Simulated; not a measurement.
B:
```
B
1.0
    4.01376     0.00000     0.00000
    0.00000     4.01376     0.00000
    0.00000     0.00000    26.00000
B
4
Direct
  0.79295   0.50000   0.50000
  0.20705   0.50000   0.50000
  0.50000   0.79295   0.50000
  0.50000   0.20705   0.50000
```
Free-standing layer in the xy plane with vacuum along z and no interaction between images.

Relaxed with r²SCAN+D4. Special points in fractions of this cell's reciprocal vectors: M (0.500, 0.500, 0.000); Γ (0.000, 0.000, 0.000); X (0.000, 0.500, 0.000).

**Question.** List the band energies nearest the Fermi level at these points for r²SCAN+D4 in a plane-wave PAW code.

**Answer.** In eV from the Fermi level; about four levels below and three above (degenerate sets whole), none deeper than 8.9 eV; … stands for higher levels left out; points with the same levels are listed once.

```tsv
k	below	above
M	-7.32 -7.32 -3.52	0.27 1.34 1.34
Γ	-4.48 -3.66 -3.66 -2.73	1.18 5.18 5.27
X	-4.56 -2.42 -1.50 -1.28	0.14 1.05 …
```

Space group P4/mmm. The layer was typed in or built on a layer type; whether it exists free-standing was not checked. It is flat by the symmetry kept. The cell was relaxed with r²SCAN+D4 under the symmetry of its start; whether a distortion lowers the energy is not shown.

Potentials: the later of the program's two PAW sets.
